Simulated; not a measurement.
hypothetical Zn2BiN3 (space group Cmc2_1)

```xyz
12
Lattice="5.1567 -2.9543 0.0000 5.1567 2.9543 0.0000 0.0000 0.0000 5.5877" Properties=species:S:1:pos:R:3 pbc="T T T"
Zn     8.5208     0.9774     3.9370
Zn     1.7926    -0.9774     1.1432
Zn     1.7926     0.9774     3.9370
Zn     8.5208    -0.9774     1.1432
Bi     5.1567    -1.1007     1.0910
Bi     5.1567     1.1007     3.8849
N      8.5270     0.9296     0.4040
N      1.7863    -0.9296     3.1978
N      1.7863     0.9296     0.4040
N      8.5270    -0.9296     3.1978
N      5.1567    -1.0318     3.3007
N      5.1567     1.0318     0.5068
```

The slice is a (100) plane (indices of the conventional cell) through the point (0.669, 0.984, 0.072) (fractional), spanned by u = [001] and v = [1 -1 0] in vectors of this cell: u (5.59 Å) and v (5.91 Å, at 90° to u). It covers one period; positions are fractions (u, v).

All values below come from PBE (plane waves to 420 eV, PAW, scalar-relativistic). k mesh 5×5×5. These are valence fields of a PAW run, semicore shells included where kept as valence: close to a nucleus they are smooth pseudo fields. At this level Zn2BiN3 has a very small indirect gap of about 0.03 eV. Spin-orbit coupling is left out, though Bi is heavy. Zn2BiN3 was placed on the given prototype; in this space group it isn't among the measured cells at hand, so it is a hypothetical phase, unless it forms under other conditions. Zn2BiN3 was relaxed with its symmetry unable to fall.

Three fields on this plane, each scaled to ten steps between its own extremes (0 low, 9 high; the total valence density on a logarithmic scale, the potential cut 8 eV below its top; x marks points blanked near nuclei; v = 0 in the bottom row):

Map A
```
|xxxxx75322357xxxxxxxx9xxxx|
|xxxx864322357xxxxxxxx89xxx|
|xxx97643223468xxxxxx8789xx|
|xx8765422223568xxxx766678x|
|77765432222345667765444567|
|55554332111234455543333345|
|34433321111123333332111223|
|22322211000112222211000012|
|12222110000011122111000001|
|11221100000011122111000001|
|22222110000112222221000011|
|23333221111233333322110112|
|34444433223445554432211123|
|55666654445667766543211234|
|67xxx87656788x987654222235|
|7xxxxxx7778xxxxx9754322346|
|xxxxxxxx89xxxxxxx864322346|
|xxxxxxxx9xxxxxxxxx64322357|
|xxxxxxxx9xxxxxxxxx75322358|
|xxxxxxxx9xxxxxxxxx74322357|
|xxxxxxxx89xxxxxxx864322357|
|8xxxxxx778xxxxxxx865333457|
|899xx8765679xxx99865444567|
|xx99875445678899x98755678x|
|xxx98653334578xxxxxx7779xx|
|xxxx864323357xxxxxxxx89xxx|
|xxxxx74322357xxxxxxxx9xxxx|
|xxxxx75322357xxxxxxxx9xxxx|
```

Map B
```
|xxxxx62000112xxxxxxxx3xxxx|
|xxxx852000012xxxxxxxx38xxx|
|xxx97420000112xxxxxx2269xx|
|xx8753100001111xxxx212579x|
|76643210000011112222123567|
|43322100000001111111111233|
|11111000000000011110000011|
|00000000000000000000000000|
|00000000000000000000000000|
|00000000000000000000000000|
|00000000000000000000000000|
|00011000000011111100000000|
|11111111112233322110000000|
|11122211124566654311000001|
|11xxx22124789x986421000011|
|2xxxxxx2269xxxxx8641000011|
|xxxxxxxx27xxxxxxx852000012|
|xxxxxxxx3xxxxxxxxx62000112|
|xxxxxxxx3xxxxxxxxx63000112|
|xxxxxxxx3xxxxxxxxx63000112|
|xxxxxxxx38xxxxxxx952000111|
|2xxxxxx126xxxxxxx741001122|
|432xx2112479xxx75321112455|
|xx64211112466542x21112479x|
|xxx96311012322xxxxxx1269xx|
|xxxx952000111xxxxxxxx38xxx|
|xxxxx63000112xxxxxxxx3xxxx|
|xxxxx63000112xxxxxxxx3xxxx|
```

Map C
```
|xxxxx89998750xxxxxxxx0xxxx|
|xxxx689998751xxxxxxxx25xxx|
|xxx57888988640xxxxxx0576xx|
|xx6778888988630xxxx046887x|
|87777788899876420024689998|
|98877778899998765567899999|
|98877788899999887778899999|
|98888888999999998888999999|
|99888888999999998888999999|
|99988889999999988888899999|
|99988889999999888888899999|
|98888888999999887778889999|
|87666678999999887777889999|
|65422356899998877777889998|
|40xxx00478986x667778889886|
|0xxxxxx0577xxxxx5788898874|
|xxxxxxxx35xxxxxxx689998851|
|xxxxxxxx0xxxxxxxxx89998750|
|xxxxxxxx0xxxxxxxxx89998750|
|xxxxxxxx0xxxxxxxxx99999750|
|xxxxxxxx35xxxxxxx799999862|
|0xxxxxx057xxxxxxx688999975|
|400xx0157887xxx34456789986|
|xx33346789986410x00257887x|
|xxx56788999750xxxxxx1676xx|
|xxxx789999863xxxxxxxx45xxx|
|xxxxx99999850xxxxxxxx0xxxx|
|xxxxx89998750xxxxxxxx0xxxx|
```

Question: Assign the maps to these fields: electron localisation function (ELF); valence electron density; electrostatic potential energy of an electron, from the cell's mean.

Answer: A is the valence electron density; B is the electron localisation function (ELF); C is the electrostatic potential energy of an electron, from the cell's mean.
